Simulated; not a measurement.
VGe2N4:
```yaml
crystal:
  lattice:
    - [3.00472, 0.00000, 0.00000]
    - [-1.50236, 2.60216, 0.00000]
    - [0.00000, 0.00000, 41.00000]
  atoms:
    - { symbol: N, position: [0.33333, 0.66667, 0.41083] }
    - { symbol: Ge, position: [0.66667, 0.33333, 0.42636] }
    - { symbol: N, position: [0.66667, 0.33333, 0.47226] }
    - { symbol: V, position: [0.00000, 0.00000, 0.50000] }
    - { symbol: N, position: [0.66667, 0.33333, 0.52774] }
    - { symbol: Ge, position: [0.66667, 0.33333, 0.57364] }
    - { symbol: N, position: [0.33333, 0.66667, 0.58917] }
```
The run is spin-polarised; directions of the spins, atom by atom: 0 0 0 ↑ 0 0 0.
Free-standing layer in the xy plane with vacuum along z and no interaction between images.

In-plane strain on the PBE-relaxed layer, atoms relaxed; the unnamed program at the PBE level (PAW). Strained cells keep their symmetry and size, so buckling under compression is not allowed; words on stability below refer to the unstrained layer.

```tsv
strain x / y (%)	ΔE (meV/atom)	tension xx (N/m)	tension yy (N/m)	thickness (Å)
-2 / -2	15.5	-11.59	-11.59	7.39
-1 / 0	1.4	-4.16	-1.32	7.33
0 / 0	0.0	0.00	0.00	7.31
1 / 0	…	…	…	…
2 / 2	…	…	…	…
4 / 4	54.5	17.95	17.95	7.18
```

Problem. Complete the blanks.

Solution. 
- 1 / 0, ΔE (meV/atom): 1.4
- 1 / 0, tension xx (N/m): 3.92
- 1 / 0, tension yy (N/m): 1.28
- 1 / 0, thickness (Å): 7.29
- 2 / 2, ΔE (meV/atom): 14.3
- 2 / 2, tension xx (N/m): 9.80
- 2 / 2, tension yy (N/m): 9.80
- 2 / 2, thickness (Å): 7.24

Space group P-6m2 (MA2Z4 (prismatic core, outer Z over the empty site)-type). The layer was typed in or built on a layer type; whether it exists free-standing was not checked. Symmetry was held in the PBE relaxation; its stability against distortions is not shown here. Spin order of the final state: ferromagnetic, chosen from 2 collinear starts compared on coarse meshes (ties went to the first, and starts can fall back to one state), not a proven ground state. No Hubbard U is applied.

Potentials: the later of the program's two PAW sets.
